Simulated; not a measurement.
Consider the following.

Zr2InN:
```cif
data_In2N2Zr4
_chemical_formula_sum 'Zr4 In2 N2'
_space_group_name_H-M_alt 'P 1'
_space_group_IT_number 1
_cell_length_a 3.26133
_cell_length_b 3.26133
_cell_length_c 14.79591
_cell_angle_alpha 90.000
_cell_angle_beta 90.000
_cell_angle_gamma 120.000
loop_
_space_group_symop_operation_xyz
  'x, y, z'
loop_
_atom_site_label
_atom_site_type_symbol
_atom_site_fract_x
_atom_site_fract_y
_atom_site_fract_z
_atom_site_occupancy
Zr1 Zr 0.66667 0.33333 0.91622 1
Zr2 Zr 0.33333 0.66667 0.08378 1
Zr3 Zr 0.33333 0.66667 0.41622 1
Zr4 Zr 0.66667 0.33333 0.58378 1
In1 In 0.66667 0.33333 0.25000 1
In2 In 0.33333 0.66667 0.75000 1
N1 N 0.00000 0.00000 0.00000 1
N2 N 0.00000 0.00000 0.50000 1
```

This is the PBEsol-relaxed structure.

Problem. All from plane-wave PAW PBEsol, unless another level is named. Give the density of states at the Fermi level.

Solution. 0.40 states/eV per atom (mean over ±0.08 eV).

Problem. Give the formation energy from the elements (no fitted shifts).

Solution. -1.21 eV/atom.

Problem. Give the gap with spin–orbit coupling.

Solution. none (metallic).

Space group P6_3/mmc. The first step of the workflow began from a Materials Project structure, measured or hypothetical; the Crystallography Open Database copy checked does not list it. Whether it is the stable phase at ambient conditions was not checked. The cell was relaxed with PBEsol under the symmetry of its start; of distortions, only those at the zone centre were tested. The run is not spin-polarised. The references are the lowest solids computed at this level, not always the standard phases (solids in place of the gases). Scalar-relativistic: spin–orbit coupling is off unless named, which matters more the heavier the elements.

Potentials: the later of the program's two PAW sets.
